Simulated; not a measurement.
An input:

Input:
```yaml
crystal:
  lattice:
    - [-2.9131627186, 2.9131627186, 1.5820488634]
    - [2.9131627186, -2.9131627186, 1.5820488634]
    - [2.9131627186, 2.9131627186, -1.5820488634]
  atoms:
    - { symbol: Sn, position: [0.75, 0.25, 0.5] }
    - { symbol: Sn, position: [0.0, 0.0, 0.0] }
kpoints:
  mp_grid: { grid: [15, 15, 15] }
basis: { xc_grid: 2 }
hamiltonian:
  xc: pbesol
  pseudopotentials: { paw: { folder: ./paw }, kind: paw }
scf:
  occupations: { method: gaussian, width: 0.1 }
relax:
  f_tol: 0.01
  max_steps: 60
  cell: { stress_tol: 0.008 }
output: { eigenvalues: true }
```

Task: How many symmetry operations and irreducible k-points will the run report?

Result: 16 operations, 288 of 3375 k-points.

Task: With a cutoff of 420 eV, how many plane waves at Γ?

Result: 1061.

It took around 70 core-seconds (rough) on shared server cores.

Space group I4_1/amd (β-Sn type). The PBEsol relaxation kept the symmetry of its start. Scalar-relativistic: spin–orbit coupling is off unless named, which matters more the heavier the elements.

Potentials: the earlier of the program's two PAW sets. The files were generated under PBE; for other functionals the program regenerates the frozen cores, and for LDA and PBEsol the local potential too.

The program is a plane-wave DFT code.
